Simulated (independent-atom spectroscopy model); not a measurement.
Ion backscattering of Ti₈O₁₃

Material: Ti₈O₁₃, density 4.055 g/cm³ (from a DFT-relaxed cell). Simulated ion backscattering from a thin film (Rutherford cross sections with L'Ecuyer screening, mean atomic weights, no energy loss or resonances); ideal resolution, and atoms about as light as the ion give no peak.

Conditions: 2 MeV ⁴He ions, scattering angle 165°.

```csv
energy (keV),assignment,relative intensity,kinematic factor,cross section (b/sr)
732,O,19.3,0.3659,0.0757
1438,Ti,100.0,0.7192,0.638
```
